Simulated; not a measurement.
SrN (zinc blende, F-43m) at seven volumes, the unnamed program at the PBE level (PAW), scaled uniformly. The runs are not spin-polarised, though the cell's odd electron count (15 in the calculation) allows a magnetic moment; a ferromagnetic state was not tried. One row is withheld.

```csv
V (Å³/atom),P (GPa)
21.739,5.32
22.456,3.27
23.173,1.51
23.889,0.00
24.606,?
25.323,-2.44
26.039,-3.41
```

Fit the shown pressures and predict the withheld one.

Third-order Birch–Murnaghan: P = (3/2)B₀(x^(7/2) − x^(5/2))[1 + (3/4)(B′ − 4)(x − 1)] with x = (V₀/V)^(2/3). Least squares on the six rows gives V₀ = 23.887 Å³/atom, B₀ = 46.87 GPa, B′ = 3.94. At V = 24.606, x = 0.9804 and P = -1.31 GPa. The run itself gave -1.31 GPa.

The start of the workflow was typed in or built on a structure type; neither database checked (COD, Materials Project) lists it. Its standing as an ambient phase is unchecked. The PBE relaxation kept the symmetry of its start; its stability against distortions is not shown here. Its formation energy is positive at this level, so the cell may be metastable or incomplete.

Potentials: the earlier of the program's two PAW sets.
